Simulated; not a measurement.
# GeF2 and its competing phases

The calculation used DFT PBE, scalar-relativistic, plane waves, PAW. Settings: cutoff 420 eV, Γ-centred meshes spaced at most about 0.3 Å⁻¹, and about 0.25 Å⁻¹ or finer for metals (2π included), Gaussian smearing. No spin polarisation.

Energies over the elements count from the elements' standard structures at the same level (F₂ as a molecule), with no fitted energy shifts.

Temperature and zero-point effects are left out. Weakly bound directions are ill-defined at this level, which has no dispersion term (P2_12_12_1), and this can change margins and order among such cells.

The competitors are the elements and 5 reference phases of this chemical system (from databases or known types: Ge3F8, Ge5F12, Ge7F16, GeF2, GeF4), relaxed at the same level; other known phases may be missing.

The candidate was reached from: random cell.

```xyz
3
Lattice="4.0393 0.0000 0.0000 0.0000 4.0393 0.0000 0.0000 0.0000 2.6831" Properties=species:S:1:pos:R:3 pbc="T T T"
Ge    2.0196    2.0196    1.3416
F     0.0000    2.0196    1.3416
F     2.0196    0.0000    1.3416
```

Question: Is it stable, and against what?

Answer: Not the lowest form: another structure of the same formula lies lower. Its formation energy is -1.876 eV/atom. The lowest competing phase at this composition is this:

```
phase          space group  source  share of atoms  ΔE_f (eV/atom)
 GeF2  P2_12_12_1 (No. 19)     COD          1.0000          -2.095
```

The candidate lies 0.22 eV/atom above this phase. The candidate matches no cell in the subsets of the Crystallography Open Database and the Materials Project at hand. A phase this far over the hull is unlikely to be made.
